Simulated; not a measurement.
Input file for the unnamed code:

Unnamed-code input:
```yaml
crystal:
  lattice:
    - [2.5160100997, 1.4526191083, 4.7036092348]
    - [-2.5160100997, 1.4526191083, 4.7036092348]
    - [0.0, -2.9052382167, 4.7036092348]
  atoms:
    - { symbol: Pd, position: [0.0, 0.0, 0.0] }
    - { symbol: Pd, position: [0.5, 0.5, 0.5] }
    - { symbol: F, position: [0.600762486, 0.25, 0.899237514] }
    - { symbol: F, position: [0.399237514, 0.75, 0.100762486] }
    - { symbol: F, position: [0.899237514, 0.600762486, 0.25] }
    - { symbol: F, position: [0.100762486, 0.399237514, 0.75] }
    - { symbol: F, position: [0.25, 0.899237514, 0.600762486] }
    - { symbol: F, position: [0.75, 0.100762486, 0.399237514] }
kpoints:
  mp_grid: { grid: [10, 10, 10] }
  band_path:
    path:
      - [[0.0, 0.0, 0.0], [0.5, 0.5, 0.5], [0.7697490504, 0.2302509496, 0.5]]  # Γ-T-H_2
      - [[0.5, -0.2302509496, 0.2302509496], [0.5, 0.0, 0.0], [0.0, 0.0, 0.0], [0.3651254748, -0.3651254748, 0.0]]  # H_0-L-Γ-S_0
      - [[0.6348745252, 0.0, 0.3651254748], [0.5, 0.0, 0.5], [0.0, 0.0, 0.0]]  # S_2-F-Γ
    npoints: 16
hamiltonian:
  xc: r2scan
  pseudopotentials: { kind: paw }
magnetization: { spin_polarized: true }
scf:
  n_extra_bands: 17
  convergence: { dr2_threshold: 0.0000000001 }
  occupations: { method: gaussian, width: 0.05 }
checkpoint: { write: metal.run }
output:
  forces: true
  stress: true
  eigenvalues: true
  cutoff_correction: 700 eV
  dos:
    e_range: [-15.0, 12.0]
    de: 0.05
    nscf_kmesh: { grid: [15, 15, 15] }
    projected: { site_lists: { cell: [F, Pd] } }
```

Output (shortened):

```
Pseudopotentials: kind: paw
Pseudopotential: Pd, paw, valence charge 18
Pseudopotential: F, paw, valence charge 7
Functional definition: r2SCAN
Crystal: 8 atoms, lattice volume = 103.145 Å³
Basis set: ecut = 500 eV, 2603 PW (Γ), exchange–correlation on 180×180×180 points (64 copies of the dense FFT grid, shifted against one another)
Bands: 56, of which v1, the nominal top of the filled ones, is band 39 counted from 1 (38 counted from 0)
Symmetry: 12 space group operations
Space group: R-3c (ITA 167), of the structure as read, at distance tolerance 4.7e-5 Å
k-points: 116 of 1000
PAW frozen core: Pd, regenerated for the run's functional
PAW frozen core: F, regenerated for the run's functional
Initial density: superposition of atomic densities (chi_scale 0.1, normalization cell, long waves kept (reshape's long-wave potential 0.04 eV rms))
Initial wavefunctions: pseudopotential atomic-orbital guess
Eigensolver: davidson
Functional: x = r2scan, c = r2scan; τ floored in thin density (d = 2e-4 eV/Å³)
SCF iter   1: F=—  HF=-18824.063984 eV  |F-HF|=—  |Δ(HF+E_count)|=         —  Δρ=6.80e-2 (↑5.00e-2 ↓6.80e-2)  dr2=5.09e0  dr2_τ=6.77e-2  dr2_m=2.27e-1  M=1.117 μB ∫|m|=1.134 μB  β_m=0.30  ethr=3.10e-3  ⟨swp⟩=5.8  Hψ=53714  notcnv=0  defer=706
all-band conjugate gradients solve this SCF's bands
preconditioner: auto → none
SCF iter   2: F=—  HF=-18823.644771 eV  |F-HF|=—  |Δ(HF+E_count)|=   4.19e-1  Δρ=4.20e-2 (↑2.85e-2 ↓4.20e-2)  dr2=8.57e-1  dr2_τ=5.66e-2  dr2_m=9.71e-2  M=1.320 μB ∫|m|=1.338 μB  β_m=0.30  ethr=3.10e-3  ⟨swp⟩=2.9  Hψ=20291  notcnv=0  defer=2618  κ⁻¹=1.0e0(r=1)…
spin-set hold released at iteration 2 (site moments show no strong build)
SCF iter   3: F=—  HF=-18823.935083 eV  |F-HF|=—  |Δ(HF+E_count)|=   2.90e-1  Δρ=2.70e-2 (↑1.52e-2 ↓2.70e-2)  dr2=2.57e-1  dr2_τ=1.52e-2  dr2_m=6.49e-2  M=1.473 μB ∫|m|=1.496 μB  β_m=1.20  ethr=1.10e-3  ⟨swp⟩=2.0  Hψ=11672  notcnv=0  defer=2618  κ⁻¹=3.8e-2(r=2)
SCF iter   4: F=—  HF=-18824.241905 eV  |F-HF|=—  |Δ(HF+E_count)|=   3.07e-1  Δρ=1.09e-2 (↑5.31e-3 ↓1.09e-2)  dr2=3.01e-2  dr2_τ=3.84e-3  dr2_m=4.42e-2  M=1.994 μB ∫|m|=2.044 μB  β_m=1.20  ethr=3.29e-4  ⟨swp⟩=2.0  Hψ=23651  notcnv=0  defer=2590  κ⁻¹=7.5e-3(r=3)
SCF iter   5: F=—  HF=-18824.256289 eV  |F-HF|=—  |Δ(HF+E_count)|=   1.44e-2  Δρ=3.85e-3 (↑3.01e-3 ↓3.85e-3)  dr2=1.05e-2  dr2_τ=3.26e-4  dr2_m=1.38e-3  M=2.000 μB ∫|m|=2.075 μB  β_m=1.20  ethr=3.86e-5  ⟨swp⟩=2.0  Hψ=22142  notcnv=0  defer=2642  κ⁻¹=7.3e-3(r=4)
SCF iter   6: F=—  HF=-18824.298622 eV  |F-HF|=—  |Δ(HF+E_count)|=   4.23e-2  Δρ=2.04e-3 (↑2.04e-3 ↓1.35e-3)  dr2=1.85e-3  dr2_τ=1.49e-4  dr2_m=6.65e-4  M=2.000 μB ∫|m|=2.083 μB  β_m=1.20  ethr=1.35e-5  ⟨swp⟩=2.5  Hψ=19008  notcnv=0  defer=2642  κ⁻¹=5.2e-4(r=5)
SCF iter   7: F=—  HF=-18824.333112 eV  |F-HF|=—  |Δ(HF+E_count)|=   3.45e-2  Δρ=9.75e-4 (↑8.04e-4 ↓9.75e-4)  dr2=4.20e-4  dr2_τ=2.49e-5  dr2_m=2.36e-4  M=2.000 μB ∫|m|=2.080 μB  β_m=1.20  ethr=2.37e-6  ⟨swp⟩=2.0  Hψ=21071  notcnv=0  defer=2621  κ⁻¹=1.0e-4(r=6)
SCF iter   8: F=—  HF=-18824.340871 eV  |F-HF|=—  |Δ(HF+E_count)|=   7.76e-3  Δρ=3.55e-4 (↑3.45e-4 ↓3.55e-4)  dr2=6.07e-5  dr2_τ=4.18e-6  dr2_m=4.83e-5  M=2.000 μB ∫|m|=2.083 μB  β_m=1.20  ethr=5.38e-7  ⟨swp⟩=2.0  Hψ=19691  notcnv=0  defer=2619  κ⁻¹=1.7e-5(r=7)
SCF iter  17: F=-18824.342108 eV  HF=-18824.342108 eV  |F-HF|=6.55e-11  |Δ(HF+E_count)|=  8.66e-10  Δρ=3.74e-8 (↑3.26e-8 ↓3.74e-8)  dr2=9.06e-13  dr2_τ=9.62e-14  dr2_m=3.19e-13  M=2.000 μB ∫|m|=2.084 μB  ethr=1.00e-12  ⟨swp⟩=4.0  Hψ=35496  notcnv=0
SCF 1 converged in 17 iterations: F = -18824.342108 eV  dr2 = 9.06e-13
Stability not checked (another_mixer)
NSCF: frozen V_eff on 115 k-points
NSCF: frozen V_eff on 344 k-points
SCF converged after 17 iterations
Magnetization: 2.0000 μB (40.0000 up, 38.0000 down)
Absolute magnetization: 2.0834 μB (∫|ρ↑−ρ↓|, with the PAW one-centre terms)
Spin contamination: 0.0378 ħ² per cell (⟨S²⟩ above its minimum at these occupations)
Per-site moments (μB) at R_I (Å): [(0.6929110845960613, 0.8308367216001123), (0.6929110845960615, 0.8308367216001127), (0.07012766659264966, 0.8308367216001123), (0.07012766659264971, 0.8308367216001127), (0.07012766659264945, 0.8308367216001123), (0.07012766659264963, 0.8308367216001127), (0.07012766659264955, 0.8308367216001127), (0.07012766659264963, 0.8308367216001127)]
Free energy (F): -18824.342108 eV
Harris-Foulkes:  -18824.342108 eV  (|F-HF|=6.55e-11)
Internal energy: -18824.340204 eV  (E = F + TS)
E sigma→0 (E₀):  -18824.341156 eV
Entropy (-TS):   -0.001905 eV (-0.238 meV/atom)
Estimated correction to a cutoff of 700 eV: -0.055068 eV
Fermi energy:    5.543800 eV
--- Per-component energies (eV) ---
  E_band       = -1054.526585
  E_kinetic    = 2251.379505
  E_local      = -9226.702151  (includes V_loc(G=0)·N_el)
  E_nonlocal   = 875.323567
  E_hartree    = 3603.561196
  E_xc         = -786.760189
  E_vxc        = -1146.279372  (∫ρ·V_xc dr)
  E_paw        = -8755.134352  (= ΣΔE_a)
  E_vpaw       = -1098.370721  (= ΣTr[D̂ρ^β])
  E_aug_tail   = 0.006232  (compensation charges beyond the density's cutoff)
  E_vtau       = 82.993934  (kinetic-family band-sum trace: ∫τ·v_τ [+ j·A + Jᵃ·Aᵃ] dr)
  E_ewald      = -6784.921490
  E_core_change = -1.092522  (= ΣΔE_core)
  E_smearing   = -0.001905  (= −TS)
  E_closure    = 0.000000  (closes the sum)
  Σ components = -18824.342108   (vs F -18824.342108, Δ=0.00e0)
  [band-id]    e_kinetic+e_local+e_nonlocal+2·e_hartree+e_vxc+e_vpaw+e_augmentation_tail+e_vtau = -1054.526615   (vs E_band -1054.526585, Δ=-2.95e-5)
--- Forces (eV/Å), atoms counted from 1 ---
  atom   1  Pd     0.00000000     0.00000000     0.00000000
  atom   2  Pd     0.00000000     0.00000000     0.00000000
  atom   3  F     -0.00000295    -0.00000512     0.00000000
  atom   4  F      0.00000295     0.00000512     0.00000000
  atom   5  F      0.00000591     0.00000000     0.00000000
  atom   6  F     -0.00000591     0.00000000     0.00000000
  atom   7  F     -0.00000295     0.00000512     0.00000000
  atom   8  F      0.00000295    -0.00000512     0.00000000
  max |Σ_I F_I| component: 2.89e-18 eV/Å
--- Stress (GPa, compression-positive) ---
        0.000909       0.000000       0.000000
        0.000000       0.000909       0.000000
        0.000000       0.000000       0.000656
  P = ⅓ Tr σ = 0.0008 GPa (0.008 kbar)
  The stress holds the Pulay correction. Without it, at fixed plane waves, as pw.x and ABINIT print it: P = -0.2096 GPa
  The stress includes an estimate of the error left by incomplete SCF convergence (largest component 0.0000 GPa).
--- Band table (eV; the first three rows and the last of 232) ---
  k-point 0 ↑: bands = ["-82.9881", "-82.9875", "-47.8340", "-47.8221", "-47.8185", "-47.8185", "-47.8093", "-47.8093", "-19.2155", "-18.7423", "-18.7423", "-18.5900", "-18.5029", "-18.5029", "-2.4006", "-2.4006", "-1.4612", "-0.9509", "-0.9509", "-0.6930", "-0.1218", "-0.1218", "0.2783", "1.0247", "1.0347", "1.5186", "1.5186", "1.7759", "1.7759", "2.1176", "2.1803", "2.1803", "2.3439", "2.3439", "2.6644", "3.3243", "3.3243", "4.1571", "4.7127", "4.7127", "6.9783", "6.9783", "10.8494", "16.8883", "18.4462", "18.6725", "18.6725", "18.8299", "19.6201", "19.6585", "19.9542", "20.7729", "20.7729", "21.1238", "21.1238", "22.8470"]
  k-point 1 ↑: bands = ["-82.9881", "-82.9875", "-47.8337", "-47.8224", "-47.8183", "-47.8183", "-47.8095", "-47.8095", "-19.1978", "-18.7406", "-18.7378", "-18.5930", "-18.5178", "-18.5110", "-2.3595", "-2.3572", "-1.4295", "-0.9485", "-0.9220", "-0.6962", "-0.1811", "-0.1687", "0.1393", "0.9932", "1.0393", "1.5125", "1.5704", "1.6617", "1.7702", "2.0240", "2.0605", "2.0946", "2.5170", "2.5175", "2.7889", "3.3862", "3.4018", "4.1317", "4.6941", "4.7187", "6.9116", "6.9121", "11.0055", "16.9585", "17.9596", "18.5863", "18.6215", "18.8982", "19.4626", "19.6130", "19.8060", "20.5530", "21.0896", "21.4242", "21.6094", "23.1009"]
  k-point 2 ↑: bands = ["-82.9880", "-82.9876", "-47.8329", "-47.8233", "-47.8177", "-47.8176", "-47.8102", "-47.8102", "-19.1467", "-18.7359", "-18.7250", "-18.6033", "-18.5592", "-18.5338", "-2.2376", "-2.2323", "-1.3412", "-0.9551", "-0.8435", "-0.6957", "-0.3398", "-0.2596", "-0.1655", "0.8937", "0.9838", "1.1912", "1.6398", "1.7205", "1.7756", "1.8294", "2.0002", "2.0749", "2.7541", "2.7750", "3.0020", "3.5513", "3.5788", "4.0549", "4.6731", "4.7632", "6.7130", "6.7216", "11.4505", "16.8428", "17.3827", "18.3063", "18.3801", "19.1366", "19.1640", "19.2975", "19.8141", "20.5139", "21.3247", "22.2891", "22.5501", "23.6566"]
  k-point 115 ↓: bands = ["-81.9564", "-81.9564", "-46.7878", "-46.7878", "-46.7878", "-46.7878", "-46.7599", "-46.7599", "-18.7476", "-18.7476", "-18.4458", "-18.4458", "-18.4458", "-18.4458", "-1.0824", "-1.0824", "-1.0824", "-1.0824", "-0.4734", "-0.4734", "0.1723", "0.1723", "0.3478", "0.3478", "0.3478", "0.3478", "1.6188", "1.6188", "2.1616", "2.1616", "2.1616", "2.1616", "3.9081", "3.9081", "3.9488", "3.9488", "3.9488", "3.9488", "6.8227", "6.8227", "6.8227", "6.8227", "13.4794", "13.4794", "18.8907", "18.8907", "19.2982", "19.2982", "19.2982", "19.2982", "20.6275", "20.6275", "23.1911", "23.1911", "23.1911", "23.1911"]
  band table: 56 of 56 bands, residual norms ≤ 1.0e-3 eV
```

Cost: roughly 11 core-minutes on shared cores.

The workflow started from a Materials Project entry (that database holds measured and hypothetical structures alike); the Crystallography Open Database files this formula in space group No. 167, but the cells were not matched. Its standing as an ambient phase is unchecked. The cell was relaxed with r²SCAN under the symmetry of its start; its stability against distortions is not shown here. The run started spin-polarised, from site moments left out of the input above. The final state is ferromagnetic, chosen from 5 collinear starts compared on coarse meshes (ties went to the first, and starts can fall back to one state), not a proven ground state. Other orbital occupations within this spin state were not tried. No Hubbard U is applied. Scalar-relativistic: spin–orbit coupling is off unless named, which matters more the heavier the elements.

Potentials: the later of the program's two PAW sets.

The unnamed code is a plane-wave DFT program.
